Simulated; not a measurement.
The relaxed structure here is a generated cell of TaS2: the first start was made by placing the elements on the sites of a structure type, and the end was not matched to a known phase here, so it may be hypothetical. Known forms of TaS2 include space group No. 164.

A relaxed structure of TaS2. Level of theory: PBEsol (plane waves to 420 eV, PAW, scalar-relativistic).

```
CELL_PARAMETERS angstrom
     -2.40276     2.40276     4.79846
      2.40276    -2.40276     4.79846
      2.40276     2.40276    -4.79846
ATOMIC_POSITIONS crystal
  S  0.25959 0.25959 0.00000
  S  0.49041 0.99041 0.50000
  S  0.74041 0.74041 0.00000
  S  0.00959 0.50959 0.50000
  Ta 0.75000 0.25000 0.50000
  Ta 0.00000 0.00000 0.00000
```

Q: Determine the symmetry and give the standard cell with its independent sites.

A: Space group I4₁/amd, origin choice 1 (No. 141); a = 4.8055 Å, b = 4.8055 Å, c = 9.5969 Å, α = 90.00°, β = 90.00°, γ = 90.00°

```
atom  site  symmetry       x       y       z
----  ----  --------  ------  ------  ------
S       8e      2mm.  0.0000  0.0000  0.2596
Ta      4a      -4m2  0.0000  0.0000  0.0000
```

This is the anatase type.

Q: Give the shortest distances between elements (the closest pairs, up to four, under 3.6 Å).

A: S–Ta 2.40 Å; S–S 3.27 Å; Ta–Ta 3.40 Å.

- Volume per atom: 18.47 Å³
- Band gap: zero (metallic)
- Density of states at the Fermi level: about 0.37 states/eV/atom (0.05 eV Fermi–Dirac broadening, 14×14×14 k-mesh)

No spin polarisation in the result.

The run could not lose the symmetry of its start; a randomly shaken copy of 12 atoms returns to this structure.
